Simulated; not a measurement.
CoSi in space group P2_13 (No. 198; Co on 4a, Si on 4a) is relaxed with PBE in a plane-wave PAW code. What lattice parameters of the conventional cell result?

a = 4.431 Å.

Give the free coordinates with the occupied sites.

In one choice of origin and axes:

```tsv
atom	site	symmetry	x	y	z
Co	4a	.3.	0.1453	0.1453	0.1453
Si	4a	.3.	0.8432	0.8432	0.8432
```

Is it a metal or does it have a gap at this level?

No gap at this level.

Symmetry was held in the PBE relaxation. The run is not spin-polarised.

Potentials: the earlier of the program's two PAW sets.
